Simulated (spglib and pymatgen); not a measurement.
## MgTe in P6₃mc

```cif
data_Mg2Te2
_chemical_formula_sum 'Mg2 Te2'
_space_group_name_H-M_alt 'P63mc'
_space_group_IT_number 186
_space_group_name_Hall 'P 6c -2c'
_cell_length_a 4.59020
_cell_length_b 4.59020
_cell_length_c 7.43781
_cell_angle_alpha 90.000
_cell_angle_beta 90.000
_cell_angle_gamma 120.000
loop_
_atom_site_label
_atom_site_type_symbol
_atom_site_symmetry_multiplicity
_atom_site_Wyckoff_symbol
_atom_site_fract_x
_atom_site_fract_y
_atom_site_fract_z
_atom_site_occupancy
Mg1 Mg 2 b 0.66667 0.33333 0.49599 1
Te1 Te 2 b 0.33333 0.66667 0.37401 1
```

Question: How many optical modes are there at Γ, of which symmetry, and which show in IR and Raman spectra?

Answer: Point group 6mm, 4 atoms in the primitive cell, 12 modes. Γ = 2A1 + 2B1 + 2E1 + 2E2. Acoustic: A1 + E1. IR active: A1 + E1. Raman active: A1 + E1 + 2E2. Silent: 2B1. (Labels as in phonopy's character tables, standard setting.)

Question: Which tensor components does the point group allow?

Answer: 
- Point group = 6mm
- Centre of inversion = no
- Chiral (Sohncke) group = no
- Spontaneous polarisation = allowed, components z
- Dielectric tensor = 2 independent; non-zero ε11, ε22, ε33
- Piezoelectric tensor = 3 independent; non-zero d15, d24, d31, d32, d33
- Elastic tensor = 5 independent; non-zero C11, C12, C13, C22, C23, C33, C44, C55, C66

(Cartesian frame: a along x, b in the xy plane; Voigt indices.)

Coordinates from mp-1039 of the Materials Project (computed, not measured). Worked out with spglib and pymatgen to 0.01 Å.
